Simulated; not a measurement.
A starting guess for MoP:

```
CELL_PARAMETERS angstrom
      3.22300     0.00000     0.00000
     -1.61150     2.79120     0.00000
      0.00000     0.00000     3.19100
ATOMIC_POSITIONS crystal
  Mo 0.00000 0.00000 0.00000
  P  0.33333 0.66667 0.50000
```

**Question.** What pressure does plane-wave PAW PBE find here?

**Answer.** 2.7 GPa.

**Question.** Cell and atoms are relaxed under the start's symmetry. What changes?

**Answer.** The volume grows by 1.3 % and the energy changes by -1 meV/atom; space group P-6m2. Structure at the end of this first relaxation, on a coarse k-mesh:
```
CELL_PARAMETERS angstrom
      3.24022     0.00000     0.00000
     -1.62011     2.80611     0.00000
      0.00000     0.00000     3.19667
ATOMIC_POSITIONS crystal
  Mo 0.00000 0.00000 0.00000
  P  0.33333 0.66667 0.50000
```

Symmetry was held in the PBE relaxation; of distortions, only those at the zone centre were tested. The run is not spin-polarised.

Potentials: the later of the program's two PAW sets.
